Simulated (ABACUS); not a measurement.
ABACUS run on InAs (F-43m, 2 atoms in the cell; from Materials Project mp-20305): self-consistent single point.

Level of theory: PBE, PseudoDojo 0.5 standard norm-conserving PBE (tails mended) pseudopotentials (plane waves; ABACUS 3.10.1).

```xyz
2
Lattice="0.0000 3.0536 3.0536 3.0536 0.0000 3.0536 3.0536 3.0536 0.0000" Properties=species:S:1:pos:R:3 pbc="T T T"
In     4.5803     4.5803     4.5803
As     0.0000     0.0000     0.0000
```

Reference input (self-consistent single point, DFT, PBE, plane waves, PseudoDojo 0.5 standard norm-conserving PBE (tails mended) pseudopotentials): KPT = Gamma 6 6 6 0 0 0; basis_type = pw; dft_functional = PBE; ecutwfc = 84 Ry; smearing_method = mv; smearing_sigma = 0.0146997 Ry; potentials = PseudoDojo 0.5 standard norm-conserving PBE (tails mended); symmetry = 1; symmetry_prec = 1e-05; ks_solver = dav_subspace; scf_nmax = 100; scf_thr = 1.0e-09 Ry. This run's input differs from it in these lines:

```diff
@@ -47,3 +47,3 @@
 Gamma
-6 6 6 0 0 0
+8 8 8 0 0 0
```

Output (repeated stretches shortened):

```
 SELF-CONSISTENT
 -------------------------------------------
                                 init_chg = atomic

 PW ALGORITHM --------------- ION=   1  ELEC=   1--------------------------------

 Notice: Threshold on eigenvalues was too large.

 Density error is 0.0694379551958
                          Error Threshold = 0.000249094459076
 E_KohnSham     -345.0539243101      -4694.6994878775
 E_Fermi        0.5255347177         7.1502666571

 PW ALGORITHM --------------- ION=   1  ELEC=   2--------------------------------

 Density error is 0.0108238723395
                          Error Threshold = 0.000247992697128
   [... lines left out ...]

 Density error is 5.21691314683e-08
                          Error Threshold = 3.01032090017e-09
 E_KohnSham     -345.0725898837      -4694.9534460353
 E_Fermi        0.5654856816         7.6938274078

 PW ALGORITHM --------------- ION=   1  ELEC=   7--------------------------------

 Density error is 5.63806549687e-10
                          Error Threshold = 1.86318326673e-10
 E_KohnSham     -345.0725899106      -4694.9534464015
 E_KS(sigma->0) -345.0726822631      -4694.9547029213
 E_entropy(-TS) 0.0001847049         0.0025130396
 E_Fermi        0.5655173546         7.6942583406
 charge density convergence is achieved
 final etot is -4694.9534464 eV
 EFERMI = 7.6942583406 eV

 STATE ENERGY(eV) AND OCCUPATIONS    NSPIN == 1
   [... 21 lines left out ...]

 TOTAL-FORCE (eV/Angstrom)
                       In1         0.0000000000         0.0000000000         0.0000000000
                       As1         0.0000000000         0.0000000000         0.0000000000

 TOTAL-STRESS (KBAR)
        21.3011172442        -0.0000000000        -0.0000000000
        -0.0000000000        21.3011172442         0.0000000000
        -0.0000000000         0.0000000000        21.3011172442
 TOTAL-PRESSURE: 21.301117 KBAR

 --------------------------------------------
 !FINAL_ETOT_IS -4694.9534464015468984 eV
 --------------------------------------------
```

The run converged in 7 iterations. Against the reference run the free energy falls by 7.3 meV/atom and the pressure hardly changes (2.18 to 2.13 GPa).

This run is one point of a test of settings, so its values need not be converged; read them against the reference run alone. The structure comes from a collection of computed structures, made at another level of theory; the collection holds predicted forms beside known ones.

Cost on one core: about 90 core-seconds (a rough figure).

“Tails mended”: in these copies of the files the far tail of each local potential was reset to the Coulomb form.
